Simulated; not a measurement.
# Rb₃YF₆, vacancy hop by nudged elastic band

input.yaml:

```yaml
crystal:
  lattice:
    - [0.0, 6.506507, 3.5e-07]
    - [6.506507, 0.0, 3.5e-07]
    - [6.5065075, 6.5065075, -9.3375833]
  atoms:
    - { symbol: F, position: [0.2117127, 0.2084337, 0.28906275] }
    - { symbol: F, position: [0.79360734, 0.79502792, 0.21013714] }
    - { symbol: Rb, position: [0.75188076, 0.25648184, 0.24808282] }
    - { symbol: Rb, position: [0.26062212, 0.75218575, 0.24741316] }
    - { symbol: Rb, position: [0.49925415, 0.5046951, -0.00157919] }
    - { symbol: F, position: [-0.00612347, 0.29187907, -0.00045277] }
    - { symbol: F, position: [0.29185634, 0.00607291, 0.00020774] }
    - { symbol: F, position: [0.00152614, 0.70959914, 0.00053455] }
    - { symbol: F, position: [0.70989664, -0.00270278, 0.00194195] }
    - { symbol: "Y", position: [-0.00500456, -0.00119145, -0.00039344] }
    - { symbol: F, position: [0.21175878, 0.21021409, 0.78782724] }
    - { symbol: F, position: [0.79184531, 0.78867235, 0.71003535] }
    - { symbol: Rb, position: [0.75266929, 0.246857, 0.74985414] }
    - { symbol: Rb, position: [0.49706502, 0.50374059, 0.50050545] }
    - { symbol: F, position: [0.00111225, 0.28374808, 0.49748548] }
    - { symbol: F, position: [0.28630361, 0.00179887, 0.50126926] }
    - { symbol: F, position: [-0.001883, 0.71513206, 0.49971671] }
    - { symbol: F, position: [0.71214959, 0.00532601, 0.49817344] }
    - { symbol: "Y", position: [-0.00080689, -0.00349137, 0.50212371] }
kpoints:
  mp_grid: { grid: [3, 3, 2] }
magnetization:
  spin_polarized: false
scf:
  occupations: { method: cold, width: 0.15 }
hamiltonian:
  pseudopotentials: { kind: paw }
  xc: pbe
basis:
  ecutwfc: 420
neb:
  images: 5
  relax_end_points: true
  climbing: true
  f_tol: 0.05
  max_iterations: 40
  order_check: false
  final_atoms:
    - { symbol: F, position: [0.2117127, 0.2084337, 0.28906275] }
    - { symbol: F, position: [0.79360734, 0.79502792, 0.21013714] }
    - { symbol: Rb, position: [0.75188076, 0.25648184, 0.24808282] }
    - { symbol: Rb, position: [0.26062212, 0.75218575, 0.24741316] }
    - { symbol: Rb, position: [0.49925415, 0.5046951, -0.00157919] }
    - { symbol: F, position: [-0.00612347, 0.29187907, -0.00045277] }
    - { symbol: F, position: [0.29185634, 0.00607291, 0.00020774] }
    - { symbol: F, position: [0.00152614, 0.70959914, 0.00053455] }
    - { symbol: F, position: [0.70989664, -0.00270278, 0.00194195] }
    - { symbol: "Y", position: [-0.00500456, -0.00119145, -0.00039344] }
    - { symbol: F, position: [0.21175878, 0.21021409, 0.78782724] }
    - { symbol: F, position: [0.79184531, 0.78867235, 0.71003535] }
    - { symbol: Rb, position: [0.75266929, 0.246857, 0.74985414] }
    - { symbol: Rb, position: [0.24945845, 0.75161254, 0.7472048] }
    - { symbol: F, position: [0.00111225, 0.28374808, 0.49748548] }
    - { symbol: F, position: [0.28630361, 0.00179887, 0.50126926] }
    - { symbol: F, position: [-0.001883, 0.71513206, 0.49971671] }
    - { symbol: F, position: [0.71214959, 0.00532601, 0.49817344] }
    - { symbol: "Y", position: [-0.00080689, -0.00349137, 0.50212371] }
```

Run with:

```bash
dft run input.yaml --threads 4 --pin off --max-ram 8192MiB --backend cpu --events-out ev --progress --plain --runs-dir out
```

Origin of the cell: a database entry, scaled a little.

The cell is 1×1×2 cells of Rb3YF6 with one Rb taken out; atom 14 (Rb) hops into the empty site, 3.96 Å away before the end points are relaxed. All atoms were shaken by about 0.02 Å first.

Output (shortened):

```
Warning: neb: disabling space-group detection — the band's intermediate images generally break the endpoint symmetry, so no spatial operation reduces the k-mesh or symmetrises the density, ex […]
Pseudopotentials: kind: paw
Pseudopotential: F, paw, valence charge 7, recommended cutoff 420 eV (normal), F.paw
Pseudopotential: Rb, paw, valence charge 9, recommended cutoff 420 eV (normal), Rb.paw
Pseudopotential: Y, paw, valence charge 11, recommended cutoff 420 eV (normal), Y.paw
Functional definition: PBE
  exchange = pbe_x(kappa = kappa, mu = beta*pi^2/3)
  correlation = pbe_c(beta = beta)
parallel-image band execution: 4 concurrent image workers
NEB image 0
Crystal: 19 atoms, lattice volume = 395.303 Å³
Basis set: ecut = 420 eV, 7715 PW (Γ), exchange–correlation on 90×90×180 points (8 copies of the dense FFT grid, shifted against one another)
[… 9 lines left out …]
Initial density: superposition of atomic densities (neutral atoms: chi_scale 0, normalization atom), corrected by the library's trained network
Functional: x = pbe(κ = 0.804, μ = 0.219515), c = pbe(β = 0.066725)
SCF iter   1: F=—  HF=-33751.517491 eV  Δρ=1.87e-2  dr2=1.22e0
SCF iter   2: F=—  HF=-33756.463485 eV  S|Δr|=    0.00e0  Δρ=7.36e-2  dr2=2.09e1  defer=144  recentre
SCF iter   3: F=—  HF=-33751.336817 eV  S|Δr|=    0.00e0  Δρ=1.99e-2  dr2=1.93e0  defer=45
[… 194 lines left out …]
SCF iter 198: F=—  HF=-33751.224730 eV  S|Δr|=    0.00e0  Δρ=2.19e-3  dr2=1.56e-2
SCF iter 199: F=—  HF=-33751.233828 eV  S|Δr|=    0.00e0  Δρ=1.65e-3  dr2=1.12e-2
SCF iter 200: F=—  HF=-33751.236103 eV  S|Δr|=    0.00e0  Δρ=2.44e-3  dr2=2.26e-2
Error: did not converge after 200 iterations: dr2 = 2.26e-2 (threshold 1.00e-7), under the density mixer `msr1`, which `scf.mixing.algorithm: auto` chose by the deck's other keys (type `scf.mixing.algorithm: msr1` to keep it); […]
Error: did not converge after 200 iterations: dr2 = 2.26e-2 (threshold 1.00e-7), under the density mixer `msr1`, which `scf.mixing.algorithm: auto` chose by the deck's other keys (type `scf.mixing.algorithm: msr1` to keep it); […]
```

No converged result was reached.

Caveats: the k mesh is coarse if the cell is a metal; a small cell with a neutral vacancy and no spin, whose shape can make like sites unlike; the cell is held at a rescaled volume, and strain moves barriers; the hop was drawn among near neighbours and need not be the easiest path; few images and a loose tolerance, and neither the top nor the ends were tested for their order.

The run took 5.2 min on 4 threads of Arm Neoverse V1 (shared host), peak memory 1.5 GiB, from the program's own first density.
